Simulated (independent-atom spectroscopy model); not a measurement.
## X-ray reflectivity of MoSe₂ / Pd / Cr / BaTiO₃ / SiC

Simulated: specular X-ray reflectivity by Parratt recursion with Névot-Croce roughness and Henke factors; no beam divergence or background; θ is the grazing angle of incidence, not 2θ. Photon energy 10000 eV; layers from the top.

```
 layer  density (g/cm³)  thickness (nm)  roughness of its top (nm)
 MoSe₂             6.35            2.07                       0.51
    Pd            10.42            44.3                       0.69
    Cr             6.27            7.62                       0.41
BaTiO₃             5.55            22.3                       0.68
   SiC             3.21       substrate                        0.7
```

| θ (°) | log₁₀ R |
| --- | --- |
| 0.06 | -0.01 |
| 0.07 | -0.01 |
| 0.08 | -0.01 |
| 0.09 | -0.01 |
| 0.1 | -0.01 |
| 0.11 | -0.01 |
| 0.12 | -0.02 |
| 0.13 | -0.02 |
| 0.14 | -0.02 |
| 0.15 | -0.02 |
| 0.16 | -0.02 |
| 0.17 | -0.02 |
| 0.18 | -0.03 |
| 0.19 | -0.03 |
| 0.2 | -0.03 |
| 0.21 | -0.03 |
| 0.22 | -0.04 |
| 0.23 | -0.04 |
| 0.24 | -0.04 |
| 0.25 | -0.05 |
| 0.26 | -0.05 |
| 0.27 | -0.06 |
| 0.28 | -0.06 |
| 0.29 | -0.07 |
| 0.3 | -0.08 |
| 0.31 | -0.09 |
| 0.32 | -0.11 |
| 0.33 | -0.14 |
| 0.34 | -0.19 |
| 0.35 | -0.31 |
| 0.36 | -0.50 |
| 0.37 | -0.63 |
| 0.38 | -0.86 |
| 0.39 | -0.94 |
| 0.4 | -0.97 |
| 0.41 | -1.10 |
| 0.42 | -1.37 |
| 0.43 | -1.43 |
| 0.44 | -1.28 |
| 0.45 | -1.34 |

The reflectivity stays below one half from 0.35° on. Away from its ends the grid shows 1 minimum deeper than 0.02 in log₁₀ R, and log₁₀ R is -1.3 at 0.45°.
